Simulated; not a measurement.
A starting guess for S:

```
CELL_PARAMETERS angstrom
      2.61139     0.00000     0.00000
      0.00000     2.61139     0.00000
      0.00000     0.00000     2.61139
ATOMIC_POSITIONS crystal
  S  0.00000 0.00000 0.00000
```

Question: What pressure does r²SCAN in a plane-wave PAW code find here?

Answer: -2.9 GPa.

Question: Cell and atoms are relaxed under the start's symmetry. What changes?

Answer: The volume shrinks by 3.5 % and the energy changes by -6 meV/atom; space group Pm-3m. Structure at the end of this first relaxation, on a coarse k-mesh:
```
CELL_PARAMETERS angstrom
      2.58089     0.00000     0.00000
      0.00000     2.58089     0.00000
      0.00000     0.00000     2.58089
ATOMIC_POSITIONS crystal
  S  0.00000 0.00000 0.00000
```

The cell is a constructed one: a structure type filled with these elements; neither database checked (COD, Materials Project) lists it. It is not the phase usual at ambient conditions (space group No. 70). Symmetry was held in the r²SCAN relaxation; whether a distortion lowers the energy is not shown.

Potentials: the later of the program's two PAW sets.
